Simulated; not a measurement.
Consider the following.

SnSb (rock salt)

```xyz
4
Lattice="0.0000 6.0391 6.0391 3.0196 0.0000 3.0196 3.0196 3.0196 0.0000" Properties=species:S:1:pos:R:3 pbc="T T T"
Sn     3.0196     3.0196     3.0196
Sn     3.0196     6.0391     6.0391
Sb     0.0000     0.0000     0.0000
Sb     3.0196     6.0391     3.0196
```

The atoms are displaced by Q × the pattern below (from a DFPT mode at L = (0.5, 0.0, 0.0), largest move 1; Q in Å), at fixed cell. (q is in reciprocal vectors of the primitive cell; the cell shown is doubled to hold the pattern.)

| atom | x | y | z |
|---|---|---|---|
| Sb3 | 0.577 | -0.577 | -0.577 |
| Sb4 | -0.577 | 0.577 | 0.577 |

Atoms not listed stay in place.

Calculation: LDA (plane waves to 420 eV, PAW, scalar-relativistic). k mesh 13×13×13 (Γ-centred), Fermi-Dirac smearing 0.05 eV. Energies are smeared free energies. With partly filled bands, energies and forces of such displacements shift with the k mesh and the smearing. SnSb was relaxed with its symmetry unable to fall. Spin-orbit coupling is left out, though Sb is heavy. ΔE is measured from the undisplaced structure.

The scan covers Q from -0.180 to 0.180 Å in 13 points.

**Question.** Which space group does the distorted structure have?

**Answer.** R-3m (No. 166), lowered from Fm-3m.

**Question.** Is this a single well or a double well?

**Answer.** A single well with its minimum at or next to zero displacement.

**Question.** What is the energy change at Q = 0.180 Å?

**Answer.** 207 meV/cell.

**Question.** What harmonic wavenumber does the curvature at Q = 0 give?

**Answer.** 119 cm⁻¹.

(A displaced cell: forces are minus the slopes of the energy, force constants its curvatures, and phonons follow from these.)
